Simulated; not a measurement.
One crystal and one scan (energy over volume and axial ratio) at two levels, PBE (plane waves to 420 eV, PAW, scalar-relativistic) and r2SCAN (plane waves to 500 eV, PAW, scalar-relativistic), each from its own relaxed cell and on its own mesh. The cell shown is that of PBE.

LaBi (rock salt)

```xyz
2
Lattice="0.0000 3.3304 3.3304 3.3304 0.0000 3.3304 3.3304 3.3304 0.0000" Properties=species:S:1:pos:R:3 pbc="T T T"
La     3.3304     3.3304     3.3304
Bi     0.0000     0.0000     0.0000
```

Grid over V/V₀ and (c/a)/(c/a)₀, subscript 0 meaning the relaxed cell; the conventional c axis lies along z; no internal relaxation.

The energy includes the smearing's −TS. LaBi is run without spin polarisation. LaBi was relaxed with its symmetry unable to fall. Spin-orbit coupling is left out, though Bi is heavy. With partly filled bands, the response to shear is sensitive to the k mesh, so small differences along c/a are uncertain. Percentages come from the unrounded values. Both scans cover V/V₀ from 0.920 to 1.080 and (c/a)/(c/a)₀ from 0.880 to 1.120.

| quantity | PBE | r2SCAN | PBE − r2SCAN |
|---|---|---|---|
| Lattice constant a (Å) | 6.661 | 6.662 | -0.001 |
| Shear modulus C′ = (C11 − C12)/2 (fit, atoms clamped) (GPa) | 51 | 53 | -2 (-5 %) |

They agree on: lattice constant a (within 0.2 %).

(Under strain, the slope of the energy per volume gives the stress and its curvature an elastic modulus.)
